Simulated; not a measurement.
KNbO3:
```
CELL_PARAMETERS angstrom
      3.98130     0.00000     0.00000
      0.00000     3.98130     0.00000
      0.00000     0.00000     3.98130
ATOMIC_POSITIONS crystal
  K  0.00000 0.00000 0.00000
  Nb 0.50000 0.50000 0.50000
  O  0.00000 0.50000 0.50000
  O  0.50000 0.50000 0.00000
  O  0.50000 0.00000 0.50000
```

Relaxed with HSE06. Special points in fractions of this cell's reciprocal vectors: Γ (0.000, 0.000, 0.000); X (0.000, 0.500, 0.000); M (0.500, 0.500, 0.000); R (0.500, 0.500, 0.500).

Question: List the band energies nearest the valence-band maximum at these points for plane-wave PAW HSE06.

Answer: In eV from the valence-band maximum; about four levels below and three above (degenerate sets whole), none deeper than 8.9 eV; points with the same levels are listed once.

```json
[
 {"k": "Γ", "below": "-1.17 -1.17 -1.17 -0.71 -0.71 -0.71", "above": "2.85 2.85 2.85"},
 {"k": "X", "below": "-2.28 -1.64 -0.93 -0.93", "above": "2.98 5.76 5.76"},
 {"k": "M", "below": "-1.66 -1.55 -1.55 -0.04", "above": "5.79 5.79 7.03"},
 {"k": "R", "below": "-4.23 -4.23 -4.23 0.00 0.00 0.00", "above": "7.15 7.15 7.15"}
]
```

Space group Pm-3m (cubic perovskite). This is a known high-temperature phase of the composition, computed here at zero pressure and temperature. Symmetry was held in the HSE06 relaxation; its stability against distortions is not shown here. No spin polarisation was allowed. The hybrid was solved on a coarse mesh, the path and, where they were found, the r²SCAN edge points; its band edges are the extreme levels among these. Spin–orbit coupling is left out wherever it is not named.

Potentials: the later of the program's two PAW sets.
